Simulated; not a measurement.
CaO (rock salt, Fm-3m) under volume change, PBE in a plane-wave PAW code, scaled uniformly.

| V (Å³/atom) | E − E(relaxed) (meV/atom) | P (GPa) | gap on the k-mesh (eV) |
|---|---|---|---|
| 12.824 | 44.4 | 12.20 | 3.62 |
| 13.247 | 18.6 | 7.46 | 3.64 |
| 13.670 | 4.4 | 3.42 | 3.65 |
| 14.093 | 0.0 | -0.01 | 3.66 |
| 14.516 | 4.0 | -2.93 | 3.66 |
| 14.938 | 15.1 | -5.42 | 3.66 |
| 15.361 | 32.2 | -7.54 | 3.66 |

What does a third-order Birch–Murnaghan fit give for V₀, B₀ and B′?

V₀ = 14.09 Å³/atom, B₀ = 105 GPa, B′ = 4.3.

The cell was relaxed with PBE under the symmetry of its start.

Potentials: the later of the program's two PAW sets.
